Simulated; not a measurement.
Phonons of ThRu₃B₂

Method: PBEsol, scalar-relativistic; no spin polarisation; PAW, 420 eV, Gaussian smearing of 0.15 eV. The datasets are the program's generated set soft_2.

```cif
data_structure
_symmetry_space_group_name_H-M 'P 1'
_symmetry_Int_Tables_number 1
_cell_length_a 5.4947
_cell_length_b 5.4947
_cell_length_c 3.0386
_cell_angle_alpha 90.000
_cell_angle_beta 90.000
_cell_angle_gamma 120.000
_cell_volume 79.45
loop_
_atom_site_label
_atom_site_type_symbol
_atom_site_fract_x
_atom_site_fract_y
_atom_site_fract_z
_atom_site_occupancy
Th1 Th 0.00000 0.00000 0.00000 1
B1 B 0.33333 0.66667 0.00000 1
B2 B 0.66667 0.33333 0.00000 1
Ru1 Ru 0.50000 0.00000 0.50000 1
Ru2 Ru 0.50000 0.50000 0.50000 1
Ru3 Ru 0.00000 0.50000 0.50000 1
```

The chain of runs began from a cell as deposited in COD, expanded in volume.

Force constants come from finite displacements in a 2×2×2 supercell (the unit cell's 8×8×12 k-mesh, folded to it); the long-range dipole term is not included. Points in reciprocal vectors of this cell: Γ = (0.000, 0.000, 0.000), M = (0.500, 0.000, 0.000), K = (0.333, 0.333, 0.000), A = (0.000, 0.000, 0.500), L = (0.500, 0.000, 0.500), H = (0.333, 0.333, 0.500).

Frequencies at the named points (cm⁻¹, imaginary ones negative):
```tsv
point	ω (cm⁻¹)
Γ	0 0 0 54 81 83 83 130 130 180 180 328 401 401 504 537 537 606
M	48 68 76 85 106 134 138 143 164 173 238 279 383 453 522 534 548 576
K	47 77 77 123 123 126 126 140 168 172 258 258 383 484 484 555 555 560
A	24 24 58 125 125 139 142 142 209 209 226 263 409 409 461 461 548 703
L	-36 -19 124 131 132 165 170 183 197 214 262 276 426 428 443 455 582 629
H	-30 -30 131 133 150 150 184 184 187 217 272 272 435 438 438 442 603 603
```

(1) Is the structure dynamically stable along this path, and where does the spectrum end?

Answer:

(1) No: a branch is imaginary, down to 36i cm⁻¹ at L. The highest frequency is 703 cm⁻¹, at A. Points that don't fit the supercell are interpolated.

The compound is known in this structure, so the unstable mode may be the calculation's: soft modes are sensitive to the volume, the k-mesh, the supercell and spin–orbit coupling, and real crystals can be held by temperature.

The crystal is a metal or nearly so; low and unstable modes depend on mesh and smearing.

Cost: 26 min on 4 threads of Arm Neoverse V2 (shared host), peak memory 7.2 GiB.

For elements this heavy, spin–orbit coupling would shift levels and gaps; it isn't included here.
